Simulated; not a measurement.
ZnS (rock salt, Fm-3m), plane-wave PAW LDA, all energies at zero smearing, with the estimated change up to a 700 eV cutoff added, with one set of potentials and settings (totals compare only within such a set). Cell of 2 atoms (1 Zn, 1 S): -4116.892 eV.

```tsv
element	reference phase	E (eV/atom)
Zn	P6_3/mmc, 2 atoms in the cell	-3246.2618
S	Fddd, 32 atoms in the cell	-869.4931
```

Formation energy per atom, worked out: (-4116.892 − 1×(-3246.2618) − 1×(-869.4931))/2 = -0.569 eV/atom (-55 kJ per mol of atoms), at 0 K, without zero-point energy or fitted corrections.

This is a known high-pressure phase of the composition, computed here at zero pressure and temperature. Symmetry was held in the LDA relaxation. At this level the phase is dynamically unstable (imaginary phonons). The references are the lowest solids computed at this level, not always the standard phases.

Potentials: the later of the program's two PAW sets.
